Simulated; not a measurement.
Ti3C2O2:
```
CELL_PARAMETERS angstrom
      3.03635     0.00000     0.00000
     -1.51817     2.62955     0.00000
      0.00000     0.00000    40.00000
ATOMIC_POSITIONS crystal
  O  0.00000 0.00000 0.41307
  Ti 0.33333 0.66667 0.43571
  C  0.66667 0.33333 0.46859
  Ti 0.00000 0.00000 0.50000
  C  0.33333 0.66667 0.53141
  Ti 0.66667 0.33333 0.56429
  O  0.00000 0.00000 0.58693
```
The layer is periodic in x and y and isolated along z.

Relaxed with PBE.

Task: Tabulate the total density of states from DFT-PBE with PAW potentials.

Result: States/eV per cell of 7 atoms, means over 0.25 eV bins, energy of the bin centre from the Fermi level.

```
E (eV)  total
------  -----
-7.85    0.00
-7.60    0.00
-7.35    0.00
-7.10    0.00
-6.85    0.00
-6.60    0.00
-6.35    0.00
-6.10    0.64
-5.85    1.19
-5.60    4.28
-5.35    7.30
-5.10    2.99
-4.85    4.46
-4.60   11.85
-4.35    9.93
-4.10    5.45
-3.85    3.16
-3.60    3.40
-3.35    3.70
-3.10    3.48
-2.85    4.03
-2.60    5.24
-2.35    5.18
-2.10    4.98
-1.85    3.20
-1.60    2.35
-1.35    3.60
-1.10    2.41
-0.85    1.07
-0.60    0.72
-0.35    0.66
-0.10    0.82
0.15     1.15
0.40     1.39
0.65     2.21
0.90     1.70
1.15     4.26
1.40     6.26
1.65     2.23
1.90     7.48
2.15    10.91
2.40     4.86
2.65    12.09
2.90     4.37
3.15    10.47
3.40     5.32
3.65     3.76
3.90     1.70
4.15     2.45
4.40     2.72
4.65     3.63
```

Space group P-3m1 (M3X2T2 MXene-type). The layer was typed in or built on a layer type; whether it exists free-standing was not checked. Symmetry was held in the PBE relaxation; whether a distortion lowers the energy is not shown. The run is not spin-polarised. Without spin polarisation and U, an open-shell compound can come out a false metal.

Potentials: the later of the program's two PAW sets.
